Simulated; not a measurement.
Input:

Input:
```yaml
crystal:
  lattice:
    - [-2.1269329994, 2.1269329994, 4.0125583415]
    - [2.1269329994, -2.1269329994, 4.0125583415]
    - [2.1269329994, 2.1269329994, -4.0125583415]
  atoms:
    - { symbol: Mo, position: [0.9891010729, 0.4891010729, 0.5] }
    - { symbol: Mo, position: [0.2391010729, 0.2391010729, 0.0] }
    - { symbol: Mo, position: [0.7608989271, 0.7608989271, 0.0] }
    - { symbol: Mo, position: [0.5108989271, 0.0108989271, 0.5] }
    - { symbol: N, position: [0.25, 0.75, 0.5] }
    - { symbol: N, position: [0.5, 0.5, 0.0] }
kpoints:
  mp_grid: { grid: [14, 14, 14] }
hamiltonian:
  xc: pbe
  pseudopotentials: { kind: paw }
scf:
  occupations: { method: fermi_dirac, width: 0.1 }
phonons:
  method: dfpt
  response_accuracy: low
  eigenvectors: true
  rigid_motions: translations
```

Output (shortened):

```
Pseudopotential: Mo, paw, valence charge 14
Pseudopotential: N, paw, valence charge 5
Functional definition: PBE
Crystal: 6 atoms, lattice volume = 72.609 Å³
Basis set: ecut = 420 eV, 1405 PW (Γ), exchange–correlation on 72×72×72 points (8 copies of the dense FFT grid, shifted against one another)
Bands: 40, of which v1, the nominal top of the filled ones, is band 33 counted from 1 (32 counted from 0)
Symmetry: 16 space group operations
k-points: 428 of 2744 (irreducible under 4 space group operations, time reversal used)
SCF iter   1: F=—  HF=-20593.777390 eV  |F-HF|=—  |Δ(HF+E_count)|=         —  Δρ=4.71e-3  dr2=6.73e-3  ethr=1.77e-3  ⟨swp⟩=5.1  Hψ=61988  notcnv=0
preconditioner: auto → Kerker (q_TF=auto, 2.685 Å⁻¹)
SCF iter   2: F=—  HF=-20593.779526 eV  |F-HF|=—  |Δ(HF+E_count)|=   2.14e-3  Δρ=2.63e-3  dr2=1.84e-3  ethr=1.02e-5  ⟨swp⟩=2.3  Hψ=29776  notcnv=0
SCF iter   3: F=—  HF=-20593.780570 eV  |F-HF|=—  |Δ(HF+E_count)|=   1.04e-3  Δρ=4.05e-4  dr2=8.24e-5  ethr=2.79e-6  ⟨swp⟩=2.8  Hψ=27336  notcnv=0
SCF iter   4: F=—  HF=-20593.780576 eV  |F-HF|=—  |Δ(HF+E_count)|=   6.50e-6  Δρ=8.69e-5  dr2=3.51e-6  ethr=1.25e-7  ⟨swp⟩=2.6  Hψ=26584  notcnv=0
SCF iter   5: F=—  HF=-20593.780577 eV  |F-HF|=—  |Δ(HF+E_count)|=   2.86e-7  Δρ=1.17e-5  dr2=5.38e-8  ethr=5.32e-9  ⟨swp⟩=2.2  Hψ=24348  notcnv=0
SCF iter   6: F=—  HF=-20593.780577 eV  |F-HF|=—  |Δ(HF+E_count)|=   2.81e-8  Δρ=1.67e-6  dr2=1.14e-9  ethr=8.15e-11  ⟨swp⟩=2.5  Hψ=28671  notcnv=0
SCF iter   7: F=—  HF=-20593.780577 eV  |F-HF|=—  |Δ(HF+E_count)|=  4.66e-10  Δρ=3.22e-7  dr2=6.64e-11  ethr=1.73e-12  ⟨swp⟩=2.5  Hψ=28618  notcnv=0
SCF iter   8: F=-20593.780577 eV  HF=-20593.780577 eV  |F-HF|=1.09e-11  |Δ(HF+E_count)|=  1.09e-11  Δρ=6.45e-8  dr2=4.46e-12  ethr=1.00e-12  ⟨swp⟩=5.2  Hψ=69596  notcnv=0
SCF 1 converged in 8 iterations: F = -20593.780577 eV  dr2 = 4.46e-12
DFPT response loops at Γ: preconditioner auto → Kerker (q_TF=auto, 2.685 Å⁻¹) (partly filled bands, converged f_vac=0.000) …
SCF converged after 8 iterations
Free energy (F): -20593.780577 eV
Harris-Foulkes:  -20593.780577 eV  (|F-HF|=1.09e-11)
Internal energy: -20593.644543 eV  (E = F + TS)
E sigma→0 (E₀):  -20593.712560 eV
Entropy (-TS):   -0.136033 eV (-22.672 meV/atom)
Fermi energy:    20.781682 eV
--- Per-component energies (eV) ---
  E_band       = -170.217386
  E_kinetic    = 2030.270248
  E_local      = -3428.595298  (includes V_loc(G=0)·N_el)
  E_nonlocal   = 660.891470
  E_hartree    = 1125.433135
  E_xc         = -855.424654
  E_vxc        = -1070.850761  (∫ρ·V_xc dr)
  E_paw        = -13058.953622  (= ΣΔE_a)
  E_vpaw       = -612.799745  (= ΣTr[D̂ρ^β])
  E_aug_tail   = 0.000415  (compensation charges beyond the density's cutoff)
  E_ewald      = -7067.266237
  E_smearing   = -0.136033  (= −TS)
  E_closure    = 0.000000  (closes the sum)
  Σ components = -20593.780577   (vs F -20593.780577, Δ=0.00e0)
  [band-id]    e_kinetic+e_local+e_nonlocal+2·e_hartree+e_vxc+e_vpaw+e_augmentation_tail = -170.217400   (vs E_band -170.217386, Δ=-1.42e-5)
--- Band table (eV; the first three rows and the last of 428) ---
  k-point 0: bands = ["-40.9685", "-40.7871", "-40.7779", "-40.7467", "-15.4796", "-15.2459", "-15.2459", "-15.2421", "-15.2421", "-15.0041", "-14.9885", "-14.8417", "-14.8417", "-14.5956", "-14.4074", "-14.4074", "3.3094", "3.8765", "13.9428", "14.9243", …
  k-point 1: bands = ["-40.9639", "-40.7888", "-40.7798", "-40.7477", "-15.4687", "-15.2833", "-15.2796", "-15.2296", "-15.2225", "-14.9938", "-14.9747", "-14.8303", "-14.8243", "-14.6047", "-14.4288", "-14.4084", "3.3775", "3.9318", "13.8870", "14.5908", …
  k-point 2: bands = ["-40.9507", "-40.7936", "-40.7853", "-40.7506", "-15.4357", "-15.3686", "-15.3571", "-15.1849", "-15.1683", "-15.0246", "-14.9275", "-14.7971", "-14.7761", "-14.6312", "-14.4838", "-14.4114", "3.5729", "4.0892", "13.7245", "14.0334", …
  k-point 427: bands = ["-40.8635", "-40.8635", "-40.7776", "-40.7776", "-15.4925", "-15.4925", "-15.0857", "-15.0857", "-15.0502", "-15.0502", "-14.9555", "-14.9555", "-14.7080", "-14.7080", "-14.4780", "-14.4780", "3.6469", "3.6469", "14.2772", "14.2772", …
--- Phonons (Γ-DFPT): 5 representative perturbations + reference, on 428 of 2744 k-points (Σ response iterations 15) ---
  ASR residual: 1.280e-3 → 0.000e0 eV/Å²; symmetrization residual: 9.972e-6 eV/Å²
  ASR residual per site (eV/Å²): 1.28e-3 1.28e-3 1.28e-3 1.28e-3 1.36e-4 1.36e-4
  Γ frequencies (cm⁻¹): -54.21 0.00 0.00 0.00 107.33 107.33 164.50 164.50 173.04 173.04 207.38 214.24 370.41 370.41 391.36 391.36 575.45 610.97
  non-analytic LO–TO correction: not included (Born effective charges unavailable; polar crystals: no LO–TO splitting at Γ)
```

Cost: roughly 20 core-minutes on shared cores.

Space group I4_1/amd (anti-anatase). The first step of the workflow began from a Materials Project structure, measured or hypothetical; the Crystallography Open Database files this formula in space group No. 141, but the cells were not matched. Whether it is the stable phase at ambient conditions was not checked. Symmetry was held in the PBE relaxation. At this level the phase is dynamically unstable (imaginary phonons). The run is not spin-polarised. As this level gives no gap, phonon frequencies hold no LO–TO term and depend on the k-mesh and smearing (Fermi–Dirac, 0.1 eV here). Spin–orbit coupling is left out wherever it is not named.

Potentials: the later of the program's two PAW sets.

The program is a plane-wave DFT code.
